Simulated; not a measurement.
MnO₂:
```cif
data_Mn2O4
_chemical_formula_sum 'Mn2 O4'
_space_group_name_H-M_alt 'P 1'
_space_group_IT_number 1
_cell_length_a 4.36878
_cell_length_b 4.36878
_cell_length_c 2.85612
_cell_angle_alpha 90.000
_cell_angle_beta 90.000
_cell_angle_gamma 90.000
loop_
_space_group_symop_operation_xyz
  'x, y, z'
loop_
_atom_site_label
_atom_site_type_symbol
_atom_site_fract_x
_atom_site_fract_y
_atom_site_fract_z
_atom_site_occupancy
Mn1 Mn 0.00000 0.00000 0.00000 1
Mn2 Mn 0.50000 0.50000 0.50000 1
O1 O 0.69451 0.69451 0.00000 1
O2 O 0.80549 0.19451 0.50000 1
O3 O 0.30549 0.30549 0.00000 1
O4 O 0.19451 0.80549 0.50000 1
```
Starting moments (μB, in the order of the atoms Mn Mn O O O O): 2.8 -2.8 0.0 0.0 0.0 0.0.

Relaxed with plane-wave PAW HSE06. Indices refer to the conventional cell of P4_2/mnm, a = b = 4.369 Å, c = 2.856 Å, α = β = γ = 90.00°.

Task: Simulate the powder diffraction pattern (neutron, nuclear scattering alone, λ = 1.5401 Å; lines above 1 %) up to 2θ = 90°.

Result: Simulated powder pattern, neutron, λ = 1.5401 Å (kinematic, ideal powder, no thermal factors, coherent nuclear scattering alone, so the magnetic lines of the antiferromagnet, such as (100), are left out; the 30 strongest lines at most, above 1 %, up to 2θ = 90°):

| 2θ (°) | d (Å) | I/Imax (%) | hkl |
|---|---|---|---|
| 28.87 | 3.089 | 5.6 | (110) |
| 37.58 | 2.391 | 72 | (101) |
| 41.28 | 2.184 | 82 | (200) |
| 43.08 | 2.097 | 100 | (111) |
| 46.42 | 1.954 | 41 | (210) |
| 59.81 | 1.545 | 2.6 | (220) |
| 65.26 | 1.428 | 7.6 | (002) |
| 67.75 | 1.382 | 24 | (310) |
| 69.05 | 1.359 | 10 | (221) |
| 72.82 | 1.297 | 17 | (301) |
| 72.89 | 1.296 | 2.4 | (112) |
| 76.51 | 1.244 | 24 | (311) |
| 78.92 | 1.212 | 5.3 | (320) |
| 80.22 | 1.195 | 60 | (202) |
| 83.81 | 1.153 | 35 | (212) |
| 87.32 | 1.115 | 90 | (321) |

Symmetry was held in the HSE06 relaxation, as lowered by the spin order. Magnetic state: antiferromagnetic, chosen from 5 collinear starts compared with r²SCAN (ties went to the first, and starts can fall back to one state), not a proven ground state. Textbook magnetic order: helical. Other orbital occupations within this spin state were not tried. Point labels and valley counts follow the cell and symmetry of the run, lower than the named group.

Potentials: the later of the program's two PAW sets.
